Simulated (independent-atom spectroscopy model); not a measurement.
**ErMoO₄F: X-ray fluorescence**

Material: ErMoO₄F, density 5.786 g/cm³ (from a DFT-relaxed cell). Calculated with the Sherman equation for a thick sample under monochromatic light: primary fluorescence only, ideal detector. Only a fixed set of main lines is modelled (Kα, Kβ; from Sc Lℓ, Lη, Lα, Lβ1-4,6,15, Lγ1-3; from Gd Mα and Mβ, which are rough), and Siegbahn partners within 80 eV are merged at their weighted mean. Lines under 1 keV or 0.3 % are left out.

Input settings:

```yaml
task: "xrf"
elements: ["Er", "Mo", "O", "F"]
counts: [1, 1, 4, 1]
density: 5.786   # g/cm^3
photon_energy: 30.0   # keV
incidence_angle: 45   # deg
take_off_angle: 45   # deg
```

Conditions: 30 keV photons, incidence 45°, take-off 45° from the surface.

```
energy (keV)  assignment  relative intensity  depth (μm)
       6.944    Er Lα1,2                 6.0         6.9
       7.745      Er Lβ4                 1.4         8.9
       7.811      Er Lβ1                 5.2         9.1
       7.939      Er Lβ3                 2.0         9.4
       8.189   Er Lβ2,15                 1.5          10
       9.088      Er Lγ1                0.72         7.1
       9.412    Er Lγ2,3                0.56         6.2
      17.374      Mo Kα2                51.8          21
      17.479      Mo Kα1               100.0          21
      19.601    Mo Kβ1,3                31.5          26
      19.965      Mo Kβ2                 4.9          27
```

The depth is the 1/e sampling depth of each line in this geometry.

No peak is listed for O, F: its lines are not excited, lie outside the range or fall under the cut.
